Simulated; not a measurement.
**NdGa₂ under compression: one row to predict**

The cell was reached from a generator's guess, though it ends in a space group that the part of the Crystallography Open Database at hand lists for this formula.

Theory: DFT PBE, scalar-relativistic, plane waves, PAW, and for the lanthanide a 4f-in-core norm-conserving potential. Plane waves to 660 eV, a 12×12×8 mesh through Γ for the 3-atom cell and 0.10 eV Gaussian smearing; no spin polarisation.

```xyz
3
Lattice="4.2782 0.0000 0.0000 -2.1391 3.7051 0.0000 0.0000 0.0000 4.2742" Properties=species:S:1:pos:R:3 pbc="T T T"
Nd    0.0000    0.0000    0.0000
Ga    0.0000    2.4700    2.1371
Ga    2.1391    1.2350    2.1371
```

The cell was set to several volumes, with shape and atoms relaxed at each where symmetry leaves them free. Pressure is positive in compression, and energies count from the lowest row. No row has a gap on its mesh.

```csv
row,V (Å³/atom),P (GPa),ΔE (meV/atom)
1,19.874,11.37,86.8
2,20.551,?,?
3,21.229,4.84,19.4
4,21.906,2.25,4.6
5,22.584,0.00,0.0
6,23.261,-1.91,4.2
7,23.939,-3.51,15.7
8,24.842,-5.29,40.7
```

Problem. Find B = −V·ΔP/ΔV from rows 4 and 6 and from rows 1 and 3, and from the two its slope B′ and its value B0 at zero pressure.

Solution. Rows 4 and 6 give −(21.906 + 23.261)/2 × (-1.91 − (2.25))/(23.261 − 21.906) = 69.3 GPa at a mean pressure of 0.17 GPa. Rows 1 and 3 give −(19.874 + 21.229)/2 × (4.84 − (11.37))/(21.229 − 19.874) = 99.0 GPa at a mean pressure of 8.11 GPa. So B′ = (99.0 − 69.3)/(8.11 − (0.17)) = 3.74 and B0 = 69.3 − 3.74 × (0.17) = 68.7 GPa. A third-order Birch–Murnaghan fit to all the energies gives B0 = 68.3 GPa and B′ = 4.2.

Problem. Estimate the pressure and energy of row 2.

Solution. From row 5, V0 = 22.584 × (1 + (0.00)/68.7) = 22.584 Å³/atom. Murnaghan's form P = (B0/B′)·[(V0/V)^B′ − 1] gives (68.7/3.74) × [(22.584/20.551)^3.74 − 1] = 7.77 GPa; the computed pressure is 7.91 GPa, so the estimate is off by -0.14 GPa. The work of compression from row 3, with the mean of the two pressures, gives ΔE = 19.4 + (7.77 + 4.84)/2 × (21.229 − 20.551)/160.2 × 1000 = 46.1 meV/atom (1 eV/Å³ = 160.2 GPa); the computed value is 46.2 meV/atom.

All volumes keep the k mesh of the relaxed cell. A later test with randomly moved atoms came back to the same energy, though modes that don't fit the test's cell weren't probed.

The lanthanide is trivalent by construction, without f bands, f moments or other valences.

Wall time of the runs with 3 atoms in the input, where recorded: PBE cell relaxation (2 runs), 15 to 98 s each; PBE fixed-volume relaxation (7 runs), 54 to 70 s each. They ran on one thread of Intel Xeon Platinum 8259CL (Skylake/Cascade Lake). Launch command: `dft run input.yaml --threads 1 --pin off --max-ram 2816MiB --backend cpu --events-out ev --progress --plain --runs-dir out`. This isn't a like-for-like benchmark. The hosts were shared, and the program was a development build.
